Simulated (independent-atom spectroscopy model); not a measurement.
**YbSi₂Os₂: neutron scattering length density**

Material: YbSi₂Os₂, density 12.432 g/cm³ (from a cell in the Crystallography Open Database). Computed from tabulated neutron scattering lengths and cross sections; absorption goes as the wavelength, and magnetic scattering is left out.

Wavelength 4.75 Å.

| Quantity | Value |
| --- | --- |
| Scattering length density | 5.17 × 10⁻⁶ Å⁻² |
| Critical q | 0.0161 Å⁻¹ |
| Absorption coefficient | 2.18 cm⁻¹ |
| Incoherent coefficient | 0.0566 cm⁻¹ |
| N × coherent cross section (no crystal structure) | 0.645 cm⁻¹ |
| 1/e length, absorption and incoherent | 4.47 mm |
| X-ray scattering length density at Cu Kα (rₑNΣf₁, Henke) | 81.0 × 10⁻⁶ Å⁻² |
